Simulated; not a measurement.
NiAs-type RaS

Method: PBE, scalar-relativistic; no spin polarisation; PAW, 600 eV, 8×8×4 k-mesh, Gaussian smearing of 0.05 eV; PAW files: the program's generated set soft_2.

```xyz
4
Lattice="4.5702 0.0000 0.0000 -2.2851 3.9579 0.0000 0.0000 0.0000 8.0508" Properties=species:S:1:pos:R:3 pbc="T T T"
Ra    0.0000    0.0000    0.0000
Ra    0.0000    0.0000    4.0254
S     0.0000    2.6386    2.0127
S     2.2851    1.3193    6.0381
```

This is a trial structure: the heavier alkaline earths' oxides and chalcogenides take the rock-salt structure.

The cell is relaxed to zero pressure at this level.

The cell has space group P6_3/mmc (read at 0.01 Å). In it the stress is 0.00, 0.00, -0.10, 0.00, 0.00, 0.00 GPa, so the shape isn't fully relaxed, and the largest force component 0.000 eV/Å. Each change below starts from this cell, without further relaxation. Stress is in GPa, positive in compression, in the order xx, yy, zz, yz, xz, xy; energies are counted from the cell above.

Task: What happens when atom 1 (Ra) is moved by 0.20 Å along x?

Result: The energy changes by 24.5 meV per cell, and the force on it along the shift is -0.253 eV/Å (−F/u = 1.27 eV/Å²). Stress: 0.21, 0.07, 0.05, -0.18, 0.00, 0.00.
| atom | Fx (eV/Å) | Fy | Fz |
| --- | --- | --- | --- |
| Ra1 | -0.253 | 0.000 | 0.000 |
| Ra2 | -0.053 | 0.000 | 0.000 |
| S3 | 0.153 | -0.039 | 0.050 |
| S4 | 0.153 | 0.039 | -0.050 |
In a harmonic crystal the energy would rise by −½F·u = ½ × 1.27 × 0.20² eV = 25.3 meV, close to the run's value; the rest is anharmonic or numerical.

Task: What happens when atom 2 (Ra) is moved by 0.02 Å along z?

Result: The energy changes by 1.0 meV per cell, and the force on it along the shift is -0.102 eV/Å (−F/u = 5.11 eV/Å²). Stress: 0.01, 0.01, -0.10, 0.00, 0.00, 0.00.
| atom | Fx (eV/Å) | Fy | Fz |
| --- | --- | --- | --- |
| Ra1 | 0.000 | 0.000 | 0.071 |
| Ra2 | 0.000 | 0.000 | -0.102 |
| S3 | 0.000 | 0.000 | 0.015 |
| S4 | 0.000 | 0.000 | 0.016 |
In a harmonic crystal the energy would rise by −½F·u = ½ × 5.11 × 0.02² eV = 1.0 meV, which matches.

Task: What stress follows from an engineering strain of -1 % in zz, atoms carried along?

Result: 0.20, 0.20, 0.72, 0.00, 0.00, 0.00 GPa; the energy changes by 2.8 meV per cell. The gap on the mesh goes from 2.49 eV to 2.54 eV.
The change of the stress over the strain gives a clamped-atom stiffness of about 83 GPa for this component, a secant value that lies under the elastic constant in tension and over it in compression, by several per cent for each per cent of strain.
In a harmonic crystal the energy would rise by V(½Cε² − σ₀ε), with σ₀ the stress of the unstrained cell, = 2.8 meV, which matches.

Task: A single strain component, atoms carried along, gave the stress 0.01, 0.01, -0.10, 0.19, 0.00, 0.00. Which component, and about how large?

Result: An engineering strain of -1 % in yz; the energy changes by 0.9 meV per cell.

Task: All atoms and the cell are disturbed at random:
```
CELL_PARAMETERS angstrom
4.60765 0.05996 -0.00681
-2.25190 3.90429 0.03022
-0.01199 0.05454 8.04570
ATOMIC_POSITIONS crystal
Ra 0.98788 0.99965 0.99893
Ra 0.99460 0.99130 0.50089
S 0.33334 0.66435 0.24827
S 0.68419 0.34470 0.75191
```
Give the energy change, the stress and the forces.

Result: 27.8 meV per cell; stress -0.39, 0.46, 0.06, -0.31, 0.11, -0.67 GPa.
```tsv
atom	Fx (eV/Å)	Fy	Fz
Ra1	0.114	0.021	0.114
Ra2	0.048	0.077	-0.106
S3	0.030	0.044	0.077
S4	-0.191	-0.142	-0.085
```

Task: All atoms and the cell are disturbed at random:
```xyz
4
Lattice="4.5359 -0.0074 -0.0396 -2.2744 3.9991 0.0095 -0.0698 -0.0210 7.9314" Properties=species:S:1:pos:R:3 pbc="T T T"
Ra    0.1416    0.0635    0.1415
Ra    0.1756    0.0446    3.9612
S    -0.2238    2.4860    1.9101
S     2.0634    1.3662    5.8541
```
Give the energy change, the stress and the forces.

Result: 351.1 meV per cell; stress 1.18, 1.74, 2.73, 0.78, 1.17, -0.41 GPa. The gap on the mesh goes from 2.49 eV to 2.52 eV.
```tsv
atom	Fx (eV/Å)	Fy	Fz
Ra1	-0.461	-0.271	-1.120
Ra2	-0.619	-0.301	0.275
S3	0.529	0.398	0.425
S4	0.550	0.175	0.419
```

Kohn–Sham gaps of semilocal functionals lie under measured ones, often by a third or more. Spin–orbit coupling, which matters for such heavy elements, is left out.

Run times: 7 timed runs behind this (PBE single point; inputs of 4 atoms) took 15 to 85 s of wall time each (median 47 s), on 2 threads (processor not recorded). The program was a development build.
